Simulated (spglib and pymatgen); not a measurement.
## WO₃ in P2₁/c

Space group P2₁/c (No. 14); a = 7.7189 Å, b = 7.6802 Å, c = 7.7510 Å, α = γ = 90.00°, β = 90.18°

```csv
atom,site,symmetry,x,y,z
W,4e,1,0.4886,0.2469,0.2347
W,4e,1,0.0110,0.7449,0.2348
O,4e,1,0.0011,0.2326,0.0032
O,4e,1,0.5011,0.2337,0.4966
O,4e,1,0.0126,0.9989,0.2676
O,4e,1,0.5131,0.4990,0.2663
O,4e,1,0.2535,0.7370,0.2454
O,4e,1,0.2464,0.2628,0.2456
```

Problem. How many optical modes are there at Γ, of which symmetry, and which show in IR and Raman spectra?

Solution. Point group 2/m, 32 atoms in the primitive cell, 96 modes. Γ = 24Ag + 24Bg + 24Au + 24Bu. Acoustic: Au + 2Bu. IR active: 23Au + 22Bu. Raman active: 24Ag + 24Bg. Silent: none. (Labels as in phonopy's character tables, standard setting.)

Problem. Which tensor components does the point group allow?

Solution. 
| Property | Value |
|---|---|
| Point group | 2/m |
| Centre of inversion | yes |
| Chiral (Sohncke) group | no |
| Spontaneous polarisation | forbidden |
| Dielectric tensor | 4 independent; non-zero ε11, ε22, ε33, ε13 |
| Piezoelectric tensor | all zero |
| Elastic tensor | 13 independent; non-zero C11, C12, C13, C15, C22, C23, C25, C33, C35, C44, C46, C55, C66 |

(Cartesian frame: b along y, a along x; Voigt indices.)

Coordinates from mp-619461 of the Materials Project (computed, not measured). Analysis: spglib and pymatgen, 0.01 Å.
